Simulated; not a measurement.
LaBr₂:
```
LaBr2
1.0
    4.12822     0.00000     0.00000
   -2.06411     3.57514     0.00000
    0.00000     0.00000    14.41606
La Br
2 4
Direct
  0.00000   0.00000   0.75000
  0.00000   0.00000   0.25000
  0.33333   0.66667   0.11653
  0.66667   0.33333   0.88347
  0.66667   0.33333   0.61653
  0.33333   0.66667   0.38347
```
The run started spin-polarised and ended ferromagnetic, with 2.0 μB per cell.

Relaxed with r²SCAN. Special points in fractions of this cell's reciprocal vectors: Γ (0.000, 0.000, 0.000); M (0.500, 0.000, 0.000); K (0.333, 0.333, 0.000); A (0.000, 0.000, 0.500); L (0.500, 0.000, 0.500); H (0.333, 0.333, 0.500).

Task: List the band energies nearest the valence-band maximum at these points for plane-wave PAW r²SCAN.

Result: In eV from the valence-band maximum; about four levels below and three above (degenerate sets whole), none deeper than 8.9 eV; points with the same levels are listed once.

```
k                                  below                          above
---  -----------------------------------  -----------------------------
Γ ↑         -3.99 -3.99 -3.57 -0.30 0.00  1.24 1.28 1.55 1.55 1.56 1.56
M ↑              -3.91 -3.87 -0.42 -0.37                 1.47 1.49 1.49
K ↑        -4.25 -4.25 -4.14 -0.05 -0.05            1.28 1.32 1.54 1.54
A ↑              -3.97 -3.97 -0.14 -0.14  1.26 1.26 1.55 1.55 1.55 1.55
L ↑              -3.98 -3.98 -0.39 -0.39            1.49 1.49 1.51 1.51
H ↑              -4.17 -4.17 -0.05 -0.05            1.30 1.30 1.54 1.54
Γ ↓        -4.00 -4.00 -3.95 -3.95 -3.53                 1.17 1.39 1.53
M ↓              -4.36 -4.04 -3.87 -3.84                 0.87 0.87 1.62
K ↓              -4.40 -4.21 -4.21 -4.11                 1.38 1.38 1.59
A ↓  -3.97 -3.97 -3.97 -3.97 -3.91 -3.91            1.30 1.30 1.55 1.55
L ↓              -4.07 -4.07 -3.95 -3.95            0.87 0.87 1.66 1.66
H ↓              -4.23 -4.23 -4.13 -4.13            1.38 1.38 1.61 1.61
```

Space group P6_3/mmc. The first step of the workflow began from a Materials Project structure, measured or hypothetical; the Crystallography Open Database files this formula in space group No. 194, but the cells were not matched. Whether it is the stable phase at ambient conditions was not checked. The r²SCAN relaxation kept the symmetry of its start; whether a distortion lowers the energy is not shown. Magnetic state: ferromagnetic, chosen from 5 collinear starts compared on coarse meshes (ties went to the first, and starts can fall back to one state), not a proven ground state. Other orbital occupations within this spin state were not tried. No Hubbard U is applied. A crystal of weakly bound layers computed without a dispersion correction: the cell and the soft elastic constants depend strongly on that. Spin–orbit coupling is left out wherever it is not named.

Potentials: the later of the program's two PAW sets.
